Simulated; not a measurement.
NaNbO3:
```
CELL_PARAMETERS angstrom
      5.52321     0.00000     0.00000
      0.00000     7.77494     0.00000
      0.00000     0.00000     5.45993
ATOMIC_POSITIONS crystal
  Na 0.47578 0.25000 0.99579
  Na 0.97578 0.25000 0.50421
  Na 0.52422 0.75000 0.00421
  Na 0.02422 0.75000 0.49579
  Nb 0.00000 0.00000 0.00000
  Nb 0.50000 0.50000 0.50000
  Nb 0.00000 0.50000 0.00000
  Nb 0.50000 0.00000 0.50000
  O  0.01316 0.25000 0.06742
  O  0.51316 0.25000 0.43258
  O  0.98684 0.75000 0.93258
  O  0.48684 0.75000 0.56742
  O  0.28639 0.53452 0.21274
  O  0.78639 0.96548 0.28726
  O  0.71361 0.03452 0.78726
  O  0.21361 0.46548 0.71274
  O  0.71361 0.46548 0.78726
  O  0.21361 0.03452 0.71274
  O  0.28639 0.96548 0.21274
  O  0.78639 0.53452 0.28726
```

Relaxed with PBEsol. Special points in fractions of this cell's reciprocal vectors: Γ (0.000, 0.000, 0.000); X (0.500, 0.000, 0.000); S (0.500, 0.500, 0.000); Y (0.000, 0.500, 0.000); Z (0.000, 0.000, 0.500); U (0.500, 0.000, 0.500); R (0.500, 0.500, 0.500); T (0.000, 0.500, 0.500).

Question: List the band energies nearest the valence-band maximum at these points for DFT-PBEsol with PAW potentials.

Answer: In eV from the valence-band maximum; about four levels below and three above (degenerate sets whole), none deeper than 8.9 eV; points with the same levels are listed once.

| k | below | above |
|---|---|---|
| Γ | -0.17 -0.12 -0.06 -0.01 | 2.05 2.06 2.14 |
| X | -0.42 -0.42 -0.40 -0.40 | 3.38 3.38 3.51 3.51 |
| S | -0.41 -0.41 -0.41 -0.41 | 3.97 3.97 3.97 3.97 |
| Y | -0.40 -0.40 -0.04 -0.04 | 2.14 2.14 3.37 3.37 |
| Z | -0.44 -0.44 -0.30 -0.30 | 3.43 3.43 3.45 3.45 |
| U | -0.53 -0.53 -0.02 -0.02 | 2.10 2.10 4.13 4.13 |
| R | -0.38 -0.38 -0.38 -0.38 | 3.42 3.42 3.42 3.42 |
| T | -0.36 -0.36 -0.33 -0.33 | 3.99 3.99 4.00 4.00 |

Space group Pnma. The cell was relaxed with PBEsol under the symmetry of its start. The run is not spin-polarised. Spin–orbit coupling is left out wherever it is not named.

Potentials: the later of the program's two PAW sets.
